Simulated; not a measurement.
ZnPd:
```xyz
2
Lattice="2.9010 0.0000 0.0000 0.0000 2.9010 0.0000 0.0000 0.0000 3.4294" Properties=species:S:1:pos:R:3 pbc="T T T"
Zn     1.4505     1.4505     1.7147
Pd     0.0000     0.0000     0.0000
```

Relaxed with PBE.

Problem. Map the valence electron density (e/Å³), cut off at 6 on the plane through (0.500, 0.500, 0.500) spanned by u = [1, 0, 0] and v = [0, 1, 1] in lattice vectors, from PBE in a plane-wave PAW code.

Solution. x is the fraction of u, y of v (the angle between them is 90°; rows are the nearest grid lines); atoms in the plane: Zn at (0.00, 0.00), Pd at (0.50, 0.50).
```
|@@@=.       .=@@@|
|@@@-.       .-@@@|
|@@=.         .=@@|
|::.           .::|
|                 |
|                 |
|                 |
|      .:::.      |
|    .:+#@#+:.    |
|    :*@@@@@*:    |
|   .=@@@@@@@=.   |
|   .=@@@@@@@=.   |
|   .=@@@@@@@=.   |
|    :*@@@@@*:    |
|    .:+#@#+:.    |
|      .:::.      |
|                 |
|                 |
|                 |
|::.           .::|
|@@=.         .=@@|
|@@@-.       .-@@@|
|@@@=.       .=@@@|
```
Scale: ten equal steps from 0.170 (start of ' ') to 6.00 (end of '@'), in the order ' .:-=+*#%@'; x runs from 0.000 to 1.00, y from 0.000 (bottom) to 1.00 (top).

The density is the valence pseudo-density with augmentation charge, so density and ELF within about 1 Å of a nucleus are not all-electron values.

Space group P4/mmm (L1₀ or tetragonal B2). The first step of the workflow began from a Materials Project structure, measured or hypothetical; the Crystallography Open Database files this formula in space group No. 123, but the cells were not matched. Its standing as an ambient phase is unchecked. The cell was relaxed with PBE under the symmetry of its start; of distortions, only those at the zone centre were tested. No spin polarisation was allowed.

Potentials: the later of the program's two PAW sets.
